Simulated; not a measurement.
**RaF2 and the effect of the dispersion correction**

The cell as given:

It takes space group Fm-3m (No. 225, cubic). The conventional cell has a = 6.368 Å, b = 6.368 Å, c = 6.368 Å, α = 90.00°, β = 90.00°, γ = 90.00°. Around Ra (site symmetry m-3m) lie 8 F at 2.76 Å. F (site symmetry -43m) is surrounded by 4 Ra at 2.76 Å.

Kept alike: task relaxation of cell and atoms; functional PBE; k mesh 7 × 7 × 7; occupations fermi-dirac, width 0.05 eV; no spin polarisation. Program: an electronic-structure code, all-electron LAPW, scalar-relativistic. The mesh is that of the run's cell of 3 atoms. No spin-orbit coupling.

| dispersion correction | volume (Å³/atom) |
| --- | --- |
| D3(BJ) | 21.869 |
| D3(BJ)+ATM | 21.905 |
| D4 | 21.810 |
| none | 22.273 |

The relaxations keep at least the cell's symmetry (Fm-3m). Relaxations stop with a little pressure left, so the last digits of a volume or edge aren't settled.

Q: What does the dispersion correction change here?

A: The volume runs from 21.810 (D4) to 22.273 Å³/atom (none). Against no correction: D3(BJ) -1.8 %; D3(BJ)+ATM -1.7 %; D4 -2.1 %. Dispersion terms mostly attract and so lower the volume; the schemes' coefficients and damping set how far.

Cost: 4 timed runs behind this (inputs of 3 atoms) needed 10 to 12 s of wall time each, on 2 threads of AMD EPYC 7R43 (Zen 3) or Intel Xeon Platinum 8488C (Sapphire Rapids). Among them: PBE+D3(BJ) cell relaxation, 10 s; PBE+D4 cell relaxation, 12 s; PBE cell relaxation, 12 s. This isn't a like-for-like benchmark. The hosts were shared, so the times are rough. The program was a development build.
